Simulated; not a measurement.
In plane-wave PAW r²SCAN, HfSO in the cubic phase (P2_13; Hf on 4a, S on 4a, O on 4a) relaxes to a = 5.681 Å. O has 3 nearest neighbours from 2.08 Å (trigonal planar). Its formation energy from the elements is -2790 meV/atom, with no fitted shifts.

The Kohn–Sham gap is 3.29 eV (indirect). The valence maximum lies at Γ and the conduction minimum on the Γ–R line, 80 % of the way from Γ (8 equivalent valleys). The screened hybrid HSE06 puts the gap at 4.01 eV. Gap from r²SCAN with spin–orbit coupling: 3.18 eV. Electrons at the band edge weigh 0.88, 0.97, 0.97 mₑ (principal values).

An equation-of-state fit gives a bulk modulus of 151 GPa. Bader charges are Hf +2.52, S -1.20, O -1.33 e.

The first step of the workflow began from a Materials Project structure, measured or hypothetical; the Crystallography Open Database copy checked does not list it. Its standing as an ambient phase is unchecked. Symmetry was held in the r²SCAN relaxation; whether a distortion lowers the energy is not shown. The run is not spin-polarised. The references are the lowest solids computed at this level, not always the standard phases (solids in place of the gases). Spin–orbit coupling is left out wherever it is not named.

Potentials: the earlier of the program's two PAW sets. The files were generated under PBE; for other functionals the program regenerates the frozen cores, and for LDA and PBEsol the local potential too.
